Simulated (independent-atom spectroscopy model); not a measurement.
Model calculation of the specular X-ray reflectivity by Parratt recursion with Névot-Croce roughness and Henke factors; no beam divergence or background; θ is the grazing angle of incidence, not 2θ. Photon energy 17479.3 eV (λ = 0.7093 Å).

Question: A film of SrTiO₃ lies on SiO₂ (density 2.2 g/cm³, roughness 0.63 nm). What thickness, density and surface roughness give this curve?

(θ (°), log₁₀ R): (0.080, -0.03), (0.110, -0.08), (0.140, -0.25), (0.170, -0.76), (0.200, -1.98), (0.230, -1.88), (0.260, -1.79), (0.290, -2.14), (0.320, -2.92), (0.350, -2.97), (0.380, -2.68), (0.410, -2.78), (0.440, -3.20), (0.470, -3.79), (0.500, -3.52), (0.530, -3.36), (0.560, -3.50), (0.590, -3.93), (0.620, -4.28), (0.650, -4.04), (0.680, -3.94), (0.710, -4.11), (0.740, -4.49), (0.770, -4.69), (0.800, -4.52), (0.830, -4.47), (0.860, -4.64), (0.890, -4.95), (0.920, -5.08), (0.950, -4.98), (0.980, -4.97), (1.010, -5.13), (1.040, -5.38), (1.070, -5.47), (1.100, -5.42), (1.130, -5.45), (1.160, -5.60), (1.190, -5.79), (1.220, -5.87), (1.250, -5.87), (1.280, -5.92), (1.310, -6.05), (1.340, -6.20), (1.370, -6.28), (1.400, -6.31), (1.430, -6.38), (1.460, -6.50), (1.490, -6.62), (1.520, -6.70), (1.550, -6.76)

Answer: The curve was made with thickness 13.6 nm, density 5.1 g/cm³ and roughness 0.38 nm. In a fit the fringe spacing fixes the thickness, the fringe contrast, and the critical angle where the film's is the higher one, the density, and the decay at high angle the roughness. Three successive clear minima on this grid, from 0.77° to 1.07°, give λ/(2Δsin θ) ≈ 14 nm without a refraction correction.
